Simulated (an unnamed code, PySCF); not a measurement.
# H2F2Si (SMILES F[SiH2]F): values from several kinds of calculation

**Molecular properties.** Dipole moment: 1.64 D (M06-2X/def2-TZVPD, PySCF) [1]. Highest occupied level: -11.34 eV (M06-2X/def2-TZVPD, PySCF) [1]. Mean static polarisability: 25.3 bohr³ (M06-2X/def2-TZVPD, PySCF) [1]. Orbital gap: 11.76 eV (M06-2X/def2-TZVPD, PySCF) [1]. Atomisation energy De: 1873.7 kJ/mol (CCSD(T)/CBS(cc-pV(Q+d)Z,cc-pV(5+d)Z), the unnamed code) [2]. Atomisation energy De: 1873.9 kJ/mol (CCSD(T)/CBS(cc-pV(T+d)Z,cc-pV(Q+d)Z), the unnamed code) [2]. Vertical ionisation energy (to the doublet): 13.17 eV (CCSD(T)/CBS(aug-cc-pV(T+d)Z,aug-cc-pV(Q+d)Z), the unnamed code) [2]. Vertical ionisation energy (to the doublet): 13.18 eV (RI-MP2/CBS(aug-cc-pV(T+d)Z,aug-cc-pV(Q+d)Z)+[CCSD(T)-MP2]/aug-cc-pV(T+d)Z, the unnamed code) [2].

[1] gas phase, geometry TPSSh-D3(BJ)/def2-TZVP. [2] geometry B3LYP-D3(BJ)/def2-TZVP (unnamed code). Frozen core, no spin-orbit coupling.

Each value carries the errors of the level beside it; levels differ from row to row.
